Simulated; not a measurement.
According to plane-wave PAW LDA, ZrCl4 in the monoclinic phase (P2/c; Zr on 2e, Cl on 4g, Cl on 4g) relaxes to a = 6.144 Å, b = 7.147 Å, c = 6.075 Å, β = 109.2°. Cl on 4g has 2 nearest neighbours from 2.47 Å (bent). Its formation energy from the elements is -1.77 eV/atom, with no fitted shifts.

The Kohn–Sham gap is 3.34 eV (indirect). Electrons at the band edge weigh 1.4, 3.2, 5.1 mₑ (principal values). The hole mass is 0.93, 1.0, 7.7 mₑ (principal values).

An equation-of-state fit gives a bulk modulus of 14.4 GPa.

The workflow started from a Materials Project entry (that database holds measured and hypothetical structures alike); the Crystallography Open Database files this formula in space group No. 13, but the cells were not matched. Whether it is the stable phase at ambient conditions was not checked. The LDA relaxation kept the symmetry of its start; its stability against distortions is not shown here. No spin polarisation was allowed. A crystal of weakly bound chains computed without a dispersion correction: the cell and the soft elastic constants depend strongly on that. The references are the lowest solids computed at this level, not always the standard phases (solids in place of the gases). Scalar-relativistic: spin–orbit coupling is off unless named, which matters more the heavier the elements.

Potentials: the earlier of the program's two PAW sets. The files were generated under PBE; for other functionals the program regenerates the frozen cores, and for LDA and PBEsol the local potential too.
